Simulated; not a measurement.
**Property card for Co**

Co:
```
CELL_PARAMETERS angstrom
      0.00000     2.49550     2.49550
      2.49550     0.00000     2.49550
      2.49550     2.49550     0.00000
ATOMIC_POSITIONS crystal
  Co 0.00000 0.00000 0.00000
  Co 0.25000 0.25000 0.25000
```
Starting moments (μB, in the order of the atoms Co Co): 1.7 1.7.

Space group Fd-3m (No. 227), diamond; conventional cell a = 4.9910 Å, b = 4.9910 Å, c = 4.9910 Å, α = 90.00°, β = 90.00°, γ = 90.00°.

Method: PBEsol (plane waves, PAW). Geometry: relaxed at this level of theory. Other levels are named where they apply.

**Cell and energy**

```
Property             Result
---------------  ----------
Volume per atom    15.54 Å³
Density          6.30 g/cm³
```

**Electronic structure**

```
Property                                                                   Result
------------------------------------  -------------------------------------------
Electronic character                                            metallic (no gap)
Density of states at the Fermi level  1.1 states/eV per atom (mean over ±0.08 eV)
```

**Magnetism**

```
Property                                            Result
----------------------------------------  ----------------
Magnetic order                               ferromagnetic
Net moment                                1.69 μB per atom
```

**Mechanics**

```
Property                                                               Result
-------------------------------------  --------------------------------------
Elastic constants (relaxed ions, GPa)     C11 = 58.0, C12 = 95.2, C44 = -84.9
Mechanical stability                   unstable (C has a negative eigenvalue)
```

The start of the workflow was typed in or built on a structure type; the Crystallography Open Database copy checked does not list it. It is not the phase usual at ambient conditions (space group No. 194). The cell was relaxed with PBEsol under the symmetry of its start. The final state is ferromagnetic, chosen from 4 collinear starts compared on coarse meshes (ties went to the first, and starts can fall back to one state), not a proven ground state. As this level gives no gap, shear constants depend on the k-mesh and smearing (Fermi–Dirac, 0.1 eV here). On the denser mesh and wider smearing of the elastic run this cell carries a stress of 1.0 GPa.

Potentials: the later of the program's two PAW sets.
